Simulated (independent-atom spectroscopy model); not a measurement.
Calculated for a thin film: kinematic factor at the mean atomic weight, Rutherford cross section in the laboratory frame with L'Ecuyer screening, area = atoms × cross section. Energy loss, isotope splitting and nuclear resonances are left out, resolution is ideal, and atoms about as light as the ion give no peak. Conditions: 2 MeV ⁴He ions, scattering angle 160°.

Problem. Which composition gives this spectrum?

| energy (keV) | relative intensity |
| --- | --- |
| 1288 | 20.9 |
| 1838 | 100.0 |

In this model the signal per atom, relative to the largest, is 0.0523 for the peak at 1288, 1.00 for the peak at 1838.

A. W₂Cl₅
B. W₃Cl₄
C. W₂Cl₃
D. WCl₄

Solution. D. Assignments: 1288 Cl, 1838 W. Intensity over signal per atom gives Cl 20.9/0.0523 ≈ 400, W 100.0/1.00 ≈ 100, in the ratio 4 : 1.
